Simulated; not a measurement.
In PBEsol (plane waves, PAW), InGaP$_{2}$ in the trigonal phase (R3m; In on 3a, Ga on 3a, P on 3a, P on 3a) relaxes to a = 3.999 Å, c = 19.682 Å. In has 4 nearest neighbours from 2.49 Å (tetrahedral); Ga has 4 nearest neighbours from 2.35 Å (tetrahedral); P on 3a has 4 nearest neighbours from 2.35 Å (tetrahedral); P on 3a has 4 nearest neighbours from 2.42 Å (tetrahedral). Against the elements it lies at -0.27 eV/atom, with no fitted shifts.

It is gapped at this level: 0.66 eV (direct). The valence maximum lies at Γ and the conduction minimum at Γ. The screened hybrid HSE06 puts the gap at 1.55 eV. Gap from PBEsol with spin–orbit coupling: 0.62 eV. The electron mass is 0.070, 0.070, 0.11 mₑ (principal values).

The bulk modulus is 73.2 GPa. The relaxed-ion elastic constants in GPa are C11 = 131, C12 = 45.3, C13 = 40.0, C14 = -11.5, C33 = 149, C44 = 35.5. The elastic constants imply a Debye temperature near 348 K. Perturbation theory gives ε∞ = 11.3 (xx = yy), 11.3 (zz). Born charges are In +2.40, Ga +2.30, P -2.41 to -2.28 e. Without the LO–TO term the highest mode at Γ lies at 352 cm⁻¹.

The workflow started from a Materials Project entry (that database holds measured and hypothetical structures alike); the Crystallography Open Database copy checked does not list it. With In and Ga taken as one species the cell has the higher symmetry F-43m, so it may be an ordered model of a mixed-site phase. Its standing as an ambient phase is unchecked. Symmetry was held in the PBEsol relaxation; of distortions, only those at the zone centre were tested. The references are the lowest solids computed at this level, not always the standard phases. Spin–orbit coupling is left out wherever it is not named.

Potentials: the later of the program's two PAW sets.
